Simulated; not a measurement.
Al2HgS4 (space group I-4)

```yaml
crystal:
  lattice:
    - [-2.78986, 2.78986, 5.11795]
    - [2.78986, -2.78986, 5.11795]
    - [2.78986, 2.78986, -5.11795]
  atoms:
    - { symbol: Al, position: [0.25000, 0.75000, 0.50000] }
    - { symbol: Al, position: [0.50000, 0.50000, 0.00000] }
    - { symbol: Hg, position: [0.00000, 0.00000, 0.00000] }
    - { symbol: S, position: [0.14473, 0.59791, 0.01310] }
    - { symbol: S, position: [0.40209, 0.41519, 0.54683] }
    - { symbol: S, position: [0.58481, 0.13164, 0.98690] }
    - { symbol: S, position: [0.86836, 0.85527, 0.45317] }
```

The slice is a (001) plane (indices of the conventional cell) through the point (0.250, 0.750, 0.500) (fractional), spanned by u = [101] and v = [011] in vectors of this cell: u (5.58 Å) and v (5.58 Å, at 90° to u). It covers one period; positions are fractions (u, v).

Level of theory: r2SCAN (plane waves to 500 eV, PAW, scalar-relativistic). k mesh 8×8×8. Inside the PAW spheres the values are not all-electron values, and peaks at nuclei hang on which shells count as valence. Al2HgS4 was relaxed with its symmetry unable to fall. Spin-orbit coupling is left out, though Hg is heavy.

### Question
Sketch the electron localisation function (ELF) on this plane as a map.

### Answer
```tsv
v \ u	0.00	0.08	0.17	0.25	0.33	0.42	0.50	0.58	0.67	0.75	0.83	0.92
0.88	0.09	0.42	0.76	0.73	0.64	0.35	0.04	0.03	0.19	0.45	0.67	0.57
0.75	0.17	0.24	0.64	0.80	0.82	0.58	0.04	0.13	0.69	0.80	0.79	0.60
0.62	0.05	0.04	0.20	0.45	0.51	0.22	0.02	0.12	0.65	0.77	0.67	0.33
0.50	0.01	0.02	0.04	0.04	0.03	0.01	0.01	0.01	0.03	0.04	0.04	0.02
0.38	0.05	0.33	0.67	0.77	0.65	0.12	0.02	0.22	0.51	0.45	0.20	0.04
0.25	0.17	0.60	0.79	0.80	0.69	0.13	0.04	0.58	0.82	0.80	0.64	0.24
0.12	0.09	0.57	0.67	0.45	0.19	0.03	0.04	0.35	0.64	0.73	0.76	0.42
0.00	x	x	0.23	0.17	0.07	0.03	0.01	0.03	0.07	0.17	0.23	x
```

Values: electron localisation function (ELF). Points within 0.5 Å of a nucleus are blanked (x), as the pseudised field means little there.
